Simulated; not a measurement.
RbBr (rock salt, space group No. 225) at seven volumes, the unnamed program at the r²SCAN level (PAW), scaled uniformly. One row is withheld.

```json
[
 {"V (Å³/atom)": "37.791", "P (GPa)": "1.68", "gap on the k-mesh (eV)": "5.15"},
 {"V (Å³/atom)": "39.037", "P (GPa)": "1.01", "gap on the k-mesh (eV)": "5.05"},
 {"V (Å³/atom)": "40.283", "P (GPa)": "?", "gap on the k-mesh (eV)": "?"},
 {"V (Å³/atom)": "41.528", "P (GPa)": "0.00", "gap on the k-mesh (eV)": "4.89"},
 {"V (Å³/atom)": "42.774", "P (GPa)": "-0.38", "gap on the k-mesh (eV)": "4.81"},
 {"V (Å³/atom)": "44.020", "P (GPa)": "-0.70", "gap on the k-mesh (eV)": "4.74"},
 {"V (Å³/atom)": "45.266", "P (GPa)": "-0.97", "gap on the k-mesh (eV)": "4.68"}
]
```

Task: Fit the shown pressures and predict the withheld one.

Result: P = (3/2)B₀(x^(7/2) − x^(5/2))[1 + (3/4)(B′ − 4)(x − 1)] with x = (V₀/V)^(2/3). Least squares on the six rows gives V₀ = 41.530 Å³/atom, B₀ = 14.0 GPa, B′ = 5.09. At V = 40.283, x = 1.0205 and P = 0.46 GPa. The run itself gave 0.46 GPa.

Task: Do the same for the gap.

Result: A parabola in y = ln(V/V₀) gives E_g = 4.89 + (-2.6)y + (2)y² eV; at y = -0.0305 that is 4.97 eV. The run gave 4.97 eV.

Space group Fm-3m (rock salt). The r²SCAN relaxation kept the symmetry of its start; phonons on a q-mesh show no instability. Scalar-relativistic: spin–orbit coupling is off unless named, which matters more the heavier the elements.

Potentials: the later of the program's two PAW sets.
